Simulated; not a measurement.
An input:

Input:
```yaml
crystal:
  lattice:
    - [2.4307266063, 0.0, 0.0]
    - [-1.2153633032, 2.1050709907, 0.0]
    - [0.0, 0.0, 3.9249020387]
  atoms:
    - { symbol: Mn, position: [0.3333333333, 0.6666666667, 0.25] }
    - { symbol: Mn, position: [0.6666666667, 0.3333333333, 0.75] }
kpoints:
  mp_grid: { grid: [19, 19, 11] }
  band_path:
    path:
      - [[0.0, 0.0, 0.0], [0.5, 0.0, 0.0], [0.3333333333, 0.3333333333, 0.0], [0.0, 0.0, 0.0], [0.0, 0.0, 0.5], [0.5, 0.0, 0.5], [0.3333333333, 0.3333333333, 0.5], [0.0, 0.0, 0.5]]  # Γ-M-K-Γ-A-L-H-A
      - [[0.5, 0.0, 0.5], [0.5, 0.0, 0.0]]  # L-M
      - [[0.3333333333, 0.3333333333, 0.5], [0.3333333333, 0.3333333333, 0.0]]  # H-K
    npoints: 12
basis: { xc_grid: 2 }
hamiltonian:
  xc: lda
  pseudopotentials: { kind: paw }
scf:
  n_extra_bands: 8
  convergence: { dr2_threshold: 0.0000000001 }
  occupations: { method: gaussian, width: 0.1 }
checkpoint: { write: metal.run }
output:
  forces: true
  stress: true
  eigenvalues: true
  cutoff_correction: 700 eV
  dos:
    e_range: [-15.0, 12.0]
    de: 0.05
    nscf_kmesh: { grid: [29, 29, 16] }
    projected: { site_lists: { cell: [Mn] } }
```

Q: How many symmetry operations and irreducible k-points will the run report?

A: 24 operations, 240 of 3971 k-points.

Q: With a cutoff of 420 eV, how many plane waves at Γ?

A: 391.

It took very roughly 21 core-seconds on shared server cores.

Space group P6_3/mmc (hcp (Mg type)). A made-up cell: these elements were put on the sites of a structure type; the Crystallography Open Database copy checked does not list it. It is not the phase usual at ambient conditions (space group No. 217). Symmetry was held in the LDA relaxation; whether a distortion lowers the energy is not shown. The run is not spin-polarised.

Potentials: the later of the program's two PAW sets.

The program is a plane-wave DFT code.
